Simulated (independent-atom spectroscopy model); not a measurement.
# X-ray fluorescence of Tb₂C

Material: Tb₂C, density 7.837 g/cm³ (from a DFT-relaxed cell). Calculated with the Sherman equation for a thick sample under monochromatic light: primary fluorescence only, ideal detector. Only a fixed set of main lines is modelled (Kα, Kβ; from Sc Lℓ, Lη, Lα, Lβ1-4,6,15, Lγ1-3; from Gd Mα and Mβ, which are rough), and Siegbahn partners within 80 eV are merged at their weighted mean. Lines under 1 keV or 0.3 % are left out.

Conditions: 8.048 keV photons, incidence 60°, take-off 40° from the surface.

| energy (keV) | assignment | relative intensity | depth (μm) |
| --- | --- | --- | --- |
| 1.239 | Tb Mα1,2 | 1.0 | 0.45 |
| 5.546 | Tb Lℓ | 3.6 | 1.6 |
| 6.269 | Tb Lα1,2 | 100.0 | 1.9 |
| 7.116 | Tb Lβ6 | 1.1 | 2.2 |
| 7.367 | Tb Lβ2,15 | 20.1 | 2.3 |

The depth is the 1/e sampling depth of each line in this geometry.

No peak is listed for C: its lines are not excited, lie outside the range or fall under the cut.
